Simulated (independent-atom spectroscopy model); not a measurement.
# X-ray reflectivity of Au / Si

Model calculation of the specular X-ray reflectivity by Parratt recursion with Névot-Croce roughness and Henke factors; no beam divergence or background; θ is the grazing angle of incidence, not 2θ. Photon energy 8047.8 eV; layers from the top.

| layer | density (g/cm³) | thickness (nm) | roughness of its top (nm) |
| --- | --- | --- | --- |
| Au | 18.65 | 1.73 | 0.58 |
| Si | 2.33 | substrate | 0.49 |

(θ (°), log₁₀ R): (0.100, -0.03), (0.150, -0.04), (0.200, -0.07), (0.250, -0.32), (0.300, -0.51), (0.350, -0.65), (0.400, -0.77), (0.450, -0.89), (0.500, -1.00), (0.550, -1.10), (0.600, -1.20), (0.650, -1.29), (0.700, -1.39), (0.750, -1.48), (0.800, -1.57), (0.850, -1.66), (0.900, -1.75), (0.950, -1.84), (1.000, -1.93), (1.050, -2.02), (1.100, -2.12), (1.150, -2.21), (1.200, -2.31), (1.250, -2.40), (1.300, -2.50), (1.350, -2.60), (1.400, -2.70), (1.450, -2.81), (1.500, -2.91), (1.550, -3.02), (1.600, -3.14), (1.650, -3.25), (1.700, -3.37), (1.750, -3.49), (1.800, -3.62), (1.850, -3.75), (1.900, -3.89), (1.950, -4.03), (2.000, -4.17), (2.050, -4.33), (2.100, -4.49), (2.150, -4.65), (2.200, -4.83), (2.250, -5.01), (2.300, -5.21), (2.350, -5.41), (2.400, -5.63), (2.450, -5.84), (2.500, -6.04), (2.550, -6.21)

The reflectivity stays below one half from 0.25° on. Away from its ends the grid shows no minima deeper than 0.02 in log₁₀ R, and log₁₀ R is -6.2 at 2.55°.
